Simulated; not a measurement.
MoF3:
```cif
data_F6Mo2
_chemical_formula_sum 'Mo2 F6'
_space_group_name_H-M_alt 'P 1'
_space_group_IT_number 1
_cell_length_a 5.67530
_cell_length_b 5.67530
_cell_length_c 5.67530
_cell_angle_alpha 57.212
_cell_angle_beta 57.212
_cell_angle_gamma 57.212
loop_
_space_group_symop_operation_xyz
  'x, y, z'
loop_
_atom_site_label
_atom_site_type_symbol
_atom_site_fract_x
_atom_site_fract_y
_atom_site_fract_z
_atom_site_occupancy
Mo1 Mo 0.50000 0.50000 0.50000 1
Mo2 Mo 0.00000 0.00000 0.00000 1
F1 F 0.84481 0.25000 0.65519 1
F2 F 0.15519 0.75000 0.34481 1
F3 F 0.25000 0.65519 0.84481 1
F4 F 0.75000 0.34481 0.15519 1
F5 F 0.65519 0.84481 0.25000 1
F6 F 0.34481 0.15519 0.75000 1
```
The run started spin-polarised and ended antiferromagnetic.

Relaxed with PBEsol.

Question: Tabulate the valence density and the electron localisation function along the shortest Mo–F contact (2.03 Å), the unnamed program at the PBEsol level (PAW).

Answer: 

```tsv
distance from Mo (Å)	density (e/Å³)	ELF
0.20	6.53	0.43
0.30	6.39	0.57
0.41	5.74	0.65
0.51	4.63	0.66
0.61	3.32	0.60
0.71	2.14	0.46
0.81	1.28	0.27
0.91	0.80	0.14
1.02	0.62	0.10
1.12	0.65	0.19
1.22	0.85	0.44
1.32	1.26	0.70
1.42	2.05	0.79
1.52	3.48	0.79
1.62	5.65	0.75
1.73	8.31	0.66
1.83	11.02	0.54
```

The density is the valence pseudo-density with augmentation charge, so density and ELF within about 1 Å of a nucleus are not all-electron values.

Space group R-3c. The workflow started from a Materials Project entry (that database holds measured and hypothetical structures alike); the Crystallography Open Database files this formula in space group No. 167, but the cells were not matched. Its standing as an ambient phase is unchecked. The cell was relaxed with PBEsol under the symmetry of its start, as lowered by the spin order; whether a distortion lowers the energy is not shown. Spin order of the final state: antiferromagnetic, chosen from 5 collinear starts compared on coarse meshes (ties went to the first, and starts can fall back to one state), not a proven ground state. No Hubbard U is applied.

Potentials: the later of the program's two PAW sets.
